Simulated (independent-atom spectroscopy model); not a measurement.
**Photoelectron survey of Mg₂P₂O₇**

Material: Mg₂P₂O₇, density 3.145 g/cm³ (from a cell in the Crystallography Open Database). Simulated without chemical shifts from Dirac-Slater cross sections, dipole angular factors and TPP-2M paths; analyser transmission is flat. The TPP-2M gap parameter is set to 0, which shortens the paths if the solid is an insulator. The tabulated P 2p energy lies about 5 eV above that of elemental phosphorus, near the values of phosphates. Listed are full shells bound by more than 14 eV, with kinetic energy above 150 eV and area above 1 % of the strongest (a doublet is listed only if both partners pass the cuts on binding and kinetic energy, and then whole if its stronger partner passes 1 %); Auger lines and the 2s levels of N, O and F are left out, and shallow levels are bands in real solids.

Input settings:

```yaml
task: "xps"
elements: ["Mg", "P", "O"]
counts: [2, 2, 7]
density: 3.145   # g/cm^3
photon_energy: 1253.6   # eV
source_analyser_angle: 54.7   # deg
valence_electrons: 56
tpp_gap_parameter: 0.0   # eV
```

Conditions: photon energy 1253.6 eV, 54.7° between source and analyser.

| binding energy (eV) | assignment | relative intensity |
| --- | --- | --- |
| 16.2 | P 3s | 1.5 |
| 49.3 | Mg 2p | 5.3 |
| 88.6 | Mg 2s | 7.6 |
| 135.3 | P 2p3/2 | 11.6 |
| 136.2 | P 2p1/2 | 5.9 |
| 189.3 | P 2s | 14.3 |
| 532.0 | O 1s | 100.0 |

Task: How do the shares of the listed intensity compare with the atomic fractions?

Result: O: 68.4 % of the intensity, 63.6 % of the atoms; P: 22.8 % of the intensity, 18.2 % of the atoms; Mg: 8.9 % of the intensity, 18.2 % of the atoms. Subshell cross sections and mean free paths differ from peak to peak.
